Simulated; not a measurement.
```cif
data_As2Ga2
_chemical_formula_sum 'Ga2 As2'
_space_group_name_H-M_alt 'P63/mmc'
_space_group_IT_number 194
_space_group_name_Hall '-P 6c 2c'
_cell_length_a 3.76794
_cell_length_b 3.76794
_cell_length_c 6.44141
_cell_angle_alpha 90.000
_cell_angle_beta 90.000
_cell_angle_gamma 120.000
loop_
_atom_site_label
_atom_site_type_symbol
_atom_site_symmetry_multiplicity
_atom_site_Wyckoff_symbol
_atom_site_fract_x
_atom_site_fract_y
_atom_site_fract_z
_atom_site_occupancy
Ga1 Ga 2 a 0.00000 0.00000 0.00000 1
As1 As 2 c 0.33333 0.66667 0.25000 1
```

Q: What layers does a cut along (100) meet, and what is the surface unit cell?

A: Surface mesh 3.768 Å × 6.441 Å, angle 90.0°, area 24.27 Å². The stacking repeats (up to a lateral shift) every 3.263 Å. Layers (atoms within 0.1 Å grouped), per mesh:

| layer | height (Å) | atoms | gap to next (Å) |
|---|---|---|---|
| 1 | 0.00 | Ga2 | 1.09 |
| 2 | 1.09 | As | 1.09 |
| 3 | 2.18 | As | 1.09 |

Cell and atoms are relaxed ones (PBE, not spin-polarised, no dispersion term). This is a model phase: the elements were set into a structure type, and it need not exist. Worked out with spglib and pymatgen to 0.01 Å.
